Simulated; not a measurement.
YN (rock salt, Fm-3m) at seven volumes, DFT-PBE with PAW potentials, scaled uniformly. One row is withheld.

```
V (Å³/atom)  P (GPa)
-----------  -------
13.431         18.34
13.874         11.25
14.317          5.18
14.760          0.00
15.203         -4.42
15.645             ?
16.088        -11.44
```

Fit the shown pressures and predict the withheld one.

P = (3/2)B₀(x^(7/2) − x^(5/2))[1 + (3/4)(B′ − 4)(x − 1)] with x = (V₀/V)^(2/3). Least squares on the six rows gives V₀ = 14.761 Å³/atom, B₀ = 159 GPa, B′ = 4.21. At V = 15.645, x = 0.9620 and P = -8.18 GPa. The run itself gave -8.21 GPa.

The PBE relaxation kept the symmetry of its start. No spin polarisation was allowed.

Potentials: the later of the program's two PAW sets.
